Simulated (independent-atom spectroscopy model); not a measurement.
# X-ray reflectivity of AlN / Ir / V / Si

Simulated: specular X-ray reflectivity by Parratt recursion with Névot-Croce roughness and Henke factors; no beam divergence or background; θ is the grazing angle of incidence, not 2θ. Photon energy 8047.8 eV; layers from the top.

```tsv
layer	density (g/cm³)	thickness (nm)	roughness of its top (nm)
AlN	2.96	6.33	0.51
Ir	20.97	8.78	0.53
V	5.33	2.18	0.73
Si	2.33	substrate	0.12
```

(θ (°), log₁₀ R): (0.100, -0.01), (0.150, -0.01), (0.200, -0.02), (0.250, -0.02), (0.300, -0.03), (0.350, -0.05), (0.400, -0.09), (0.450, -0.13), (0.500, -0.20), (0.550, -0.30), (0.600, -0.45), (0.650, -0.73), (0.700, -1.24), (0.750, -1.89), (0.800, -1.79), (0.850, -1.65), (0.900, -1.71), (0.950, -1.91), (1.000, -2.21), (1.050, -2.57), (1.100, -2.95), (1.150, -3.26), (1.200, -3.31), (1.250, -3.14), (1.300, -2.96), (1.350, -2.86), (1.400, -2.85), (1.450, -2.94), (1.500, -3.14), (1.550, -3.49), (1.600, -4.05), (1.650, -4.63), (1.700, -4.32), (1.750, -4.03), (1.800, -3.88), (1.850, -3.81), (1.900, -3.81), (1.950, -3.92), (2.000, -4.20), (2.050, -4.75)

The reflectivity stays below one half from 0.6° on. Away from its ends the grid shows 3 minima deeper than 0.02 in log₁₀ R, and log₁₀ R is -4.8 at 2.05°.
